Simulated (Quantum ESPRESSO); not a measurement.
```yaml
crystal:
  lattice:
    - [-2.95207, 2.95207, 7.37451]
    - [2.95207, -2.95207, 7.37451]
    - [2.95207, 2.95207, -7.37451]
  atoms:
    - { symbol: Cs, position: [0.75000, 0.25000, 0.50000] }
    - { symbol: Cs, position: [0.00000, 0.00000, 0.00000] }
    - { symbol: Re, position: [0.50000, 0.50000, 0.00000] }
    - { symbol: Re, position: [0.25000, 0.75000, 0.50000] }
    - { symbol: O, position: [0.07538, 0.81756, 0.25782] }
    - { symbol: O, position: [0.56756, 0.80974, 0.24218] }
    - { symbol: O, position: [0.55974, 0.81756, 0.74218] }
    - { symbol: O, position: [0.56756, 0.32538, 0.75782] }
    - { symbol: O, position: [0.67462, 0.43244, 0.24218] }
    - { symbol: O, position: [0.18244, 0.92462, 0.74218] }
    - { symbol: O, position: [0.19026, 0.43244, 0.75782] }
    - { symbol: O, position: [0.18244, 0.44026, 0.25782] }
```
The cell comes from the Materials Project (a computed structure). It is CsReO4 in I4₁/amd; whether this form has been observed was not checked. Stability against distortions was not tested. The run has no spin polarisation.

A lattice sum over point charges, one formal value an element (Cs +1, Re +7, O -2), with no Sternheimer factor, costs far less than a self-consistent run. Taken along the main axis of each site's self-consistent tensor, it gives:

```
site                            V along that axis, point charges (a.u.)
------------------------------  ---------------------------------------
Cs (atoms 1, 2)                                                  -0.029
Re (atoms 3, 4)                                                   0.010
O (atoms 5, 6, 7, 8, 9, 10, …)                                    0.346
```

**Question.** How do the values of the PAW reconstruction of the field gradient on a scalar-relativistic PBE ground state (a modified build of Quantum ESPRESSO, JTH datasets) compare?

**Answer.** 
| site | Vzz, PAW (a.u.) | PAW over point charges |
|---|---|---|
| Cs | -0.844 | 30 |
| Re | 0.172 | 17 |
| O | 0.240 | 0.7 |
  Cores are frozen. Against all-electron runs on small test molecules, this scheme's |Vzz| missed by −2 to +6 % on O. Cs, Re had no test against all-electron runs. Spin–orbit coupling is left out, a limit on Cs, Re.
